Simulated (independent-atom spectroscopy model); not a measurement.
Calculated thin-foil intensities (RBEB ionisation, xraylib yields and rates) for an ideal detector. Only a fixed set of main lines is modelled (Kα, Kβ; from Sc Lℓ, Lη, Lα, Lβ1-4,6,15, Lγ1-3; from Gd Mα and Mβ, which are rough), and Siegbahn partners within 80 eV are merged at their weighted mean. Lines under 0.5 % are left out. Conditions: 120 keV beam, spectrum up to 20 keV.

Q: Which composition gives this spectrum?

```csv
energy (keV),relative intensity
0.277,100.0
1.686,3.4
1.762,1.2
1.922,85.4
1.996,36.4
2.035,0.52
2.068,5.4
2.347,0.74
4.121,1.4
4.649,36.8
5.042,16.2
5.062,2.5
5.143,3.8
5.384,6.0
5.792,2.7
6.069,1.5
14.933,40.8
16.734,6.6
17.013,0.90
```

In this model the signal per atom, relative to the largest, is 0.390 for the peak at 0.277, 1.00 for the peak at 1.922, 0.861 for the peak at 4.649.

A. LaY₂C₆
B. La₄YC₁₀
C. La₂YC₆
D. LaYC₃

A: A. Assignments: 0.277 C Kα1,2, 1.686 Y Lℓ, 1.762 Y Lη, 1.922 Y Lα1,2, 1.996 Y Lβ1, 2.035 Y Lβ6, 2.068 Y Lβ3,4, 2.347 Y Lγ2,3, 4.121 La Lℓ, 4.649 La Lα1,2, 5.042 La Lβ1, 5.062 La Lβ4, 5.143 La Lβ3, 5.384 La Lβ2,15, 5.792 La Lγ1, 6.069 La Lγ2,3, 14.933 Y Kα1,2, 16.734 Y Kβ1,3, 17.013 Y Kβ2. Intensity over signal per atom gives C 100.0/0.390 ≈ 260, Y 85.4/1.00 ≈ 85, La 36.8/0.861 ≈ 43, in the ratio 6 : 2 : 1.
